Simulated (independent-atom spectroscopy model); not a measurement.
# X-ray reflectivity of SiC / TiSi₂ / W / BaTiO₃ / Si

Calculated: specular X-ray reflectivity by Parratt recursion with Névot-Croce roughness and Henke factors; no beam divergence or background; θ is the grazing angle of incidence, not 2θ. Photon energy 10000 eV; layers from the top.

```
 layer  density (g/cm³)  thickness (nm)  roughness of its top (nm)
   SiC             3.18            18.8                       0.76
 TiSi₂             3.61            17.9                       0.38
     W            17.28            2.31                       0.32
BaTiO₃              5.6             8.4                       0.77
    Si             2.33       substrate                       0.26
```

```tsv
θ (°)	log₁₀ R
0.07	0.00
0.09	0.00
0.11	-0.01
0.13	-0.01
0.15	-0.01
0.17	-0.01
0.19	-0.02
0.21	-0.05
0.23	-0.84
0.25	-0.24
0.27	-0.61
0.29	-0.43
0.31	-0.43
0.33	-0.86
0.35	-0.98
0.37	-0.90
0.39	-1.14
0.41	-1.59
0.43	-1.42
0.45	-1.16
0.47	-1.20
0.49	-1.43
0.51	-1.44
0.53	-1.29
0.55	-1.35
0.57	-1.59
0.59	-1.68
0.61	-1.58
0.63	-1.63
0.65	-1.88
0.67	-2.13
0.69	-2.10
0.71	-2.04
0.73	-2.14
0.75	-2.35
0.77	-2.37
0.79	-2.20
0.81	-2.14
0.83	-2.24
0.85	-2.38
0.87	-2.36
0.89	-2.31
0.91	-2.41
0.93	-2.62
0.95	-2.72
0.97	-2.69
0.99	-2.75
1.01	-2.97
1.03	-3.24
1.05	-3.30
```

The reflectivity stays below one half from 0.27° on. Away from its ends the grid shows 10 minima deeper than 0.02 in log₁₀ R, and log₁₀ R is -3.3 at 1.05°. Above the critical angle this step would barely resolve the fastest fringes.
